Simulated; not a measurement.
LaCl$_{3}$:
```xyz
8
Lattice="7.3153 0.0000 0.0000 -3.6576 6.3352 0.0000 0.0000 0.0000 4.2782" Properties=species:S:1:pos:R:3 pbc="T T T"
La     3.6576     2.1117     3.2087
La     0.0000     4.2235     1.0696
Cl     1.9357     4.4362     3.2087
Cl     1.7220     1.8990     1.0696
Cl     4.4413     3.8944     1.0696
Cl    -0.7836     2.4408     3.2087
Cl    -1.1521     5.7935     3.2087
Cl     4.8097     0.5418     1.0696
```

Relaxed with LDA. Special points in fractions of this cell's reciprocal vectors: Γ (0.000, 0.000, 0.000); M (0.500, 0.000, 0.000); K (0.333, 0.333, 0.000); A (0.000, 0.000, 0.500); L (0.500, 0.000, 0.500); H (0.333, 0.333, 0.500).

Q: List the band energies nearest the valence-band maximum at these points for LDA (plane waves, PAW).

A: In eV from the valence-band maximum; about four levels below and three above (degenerate sets whole), none deeper than 8.9 eV; points with the same levels are listed once.

```json
[
 {"k": "Γ", "below": "-0.60 -0.03 0.00 0.00", "above": "3.91 4.01 4.01"},
 {"k": "M", "below": "-0.65 -0.59 -0.38 0.00", "above": "4.00 4.01 4.01"},
 {"k": "K", "below": "-0.76 -0.76 -0.32 -0.21 -0.21", "above": "3.99 4.02 4.02"},
 {"k": "A", "below": "-0.51 -0.51 -0.51 -0.51", "above": "3.91 3.91 4.14 4.14 4.14 4.14"},
 {"k": "L", "below": "-0.49 -0.49 -0.31 -0.31", "above": "3.97 3.97 4.09 4.09"},
 {"k": "H", "below": "-0.47 -0.47 -0.34 -0.34", "above": "3.98 3.98 4.08 4.08"}
]
```

Space group P6_3/m. The workflow started from a Materials Project entry (that database holds measured and hypothetical structures alike); the Crystallography Open Database copy checked does not list it. Whether it is the stable phase at ambient conditions was not checked. The cell was relaxed with LDA under the symmetry of its start; its stability against distortions is not shown here. Spin–orbit coupling is left out wherever it is not named.

Potentials: the later of the program's two PAW sets.
